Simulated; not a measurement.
hypothetical SnSe$_{2}$ (rutile)

```yaml
crystal:
  lattice:
    - [6.56372, 0.00000, 0.00000]
    - [0.00000, 6.56372, 0.00000]
    - [0.00000, 0.00000, 4.02544]
  atoms:
    - { symbol: Sn, position: [0.00000, 0.00000, 0.00000] }
    - { symbol: Sn, position: [0.50000, 0.50000, 0.50000] }
    - { symbol: Se, position: [0.30678, 0.30678, 0.00000] }
    - { symbol: Se, position: [0.80678, 0.19322, 0.50000] }
    - { symbol: Se, position: [0.19322, 0.80678, 0.50000] }
    - { symbol: Se, position: [0.69322, 0.69322, 0.00000] }
```

This relaxed cell (volume V₀) is scaled evenly in all directions, its shape held. The atoms relax within the cell's symmetry.

Computed with PBE (plane waves to 420 eV, PAW, scalar-relativistic). k mesh 7×7×12 (Γ-centred), Fermi-Dirac smearing 0.05 eV. The energy includes the smearing's −TS. Compression counts positive. With the shape held, the modulus is that of even scaling; a crystal free to change shape is softer. At this level the bands of SnSe2 touch or barely overlap. SnSe2 was placed on the rutile prototype; in this space group it isn't among the measured cells at hand, so it is a hypothetical phase, unless it forms under other conditions; the measured ambient cells at hand have space group No. 164. SnSe2 was relaxed with its symmetry unable to fall. The zero of ΔE is the relaxed starting cell. The last digit holds for this mesh only.

| V (Å³/atom) | ΔE (meV/atom) |
|---|---|
| 24.280 | 150.4 |
| 25.050 | withheld |
| 25.821 | 59.0 |
| 26.592 | 31.3 |
| 27.363 | 13.1 |
| 28.133 | 3.1 |
| 28.904 | 0.0 |
| 29.675 | 2.8 |
| 30.446 | 10.5 |
| 31.217 | 22.5 |
| 31.988 | 37.9 |
| 32.758 | 56.4 |
| 33.529 | 77.2 |

Question: Fit a third-order Birch-Murnaghan form (E₀, V₀, B₀, B₀′ free) to the given rows and predict ΔE at V = 25.050.

Answer: Least squares on the 12 given rows: ΔE = E₀ + (9V₀B₀/16)·y²·[2 + (B₀′ − 4)y], y = (V₀/V)^(2/3) − 1, with V₀ = 28.905 Å³/atom, B₀ = 45.43 GPa (160.2 GPa = 1 eV/Å³; the term in eV is multiplied by 1000), B₀′ = 5.19, E₀ = 0.06 meV/atom; root-mean-square residual 0.06 meV/atom. At 25.050 the fit gives 98.0 meV/atom; the calculation gives 98.1 meV/atom, so the interpolation is off by -0.1 (-0.1 %). For the pressure the fit gives 9.4 GPa against the computed 9.4 GPa.

(Under strain, the slope of the energy per volume gives the stress and its curvature an elastic modulus.)
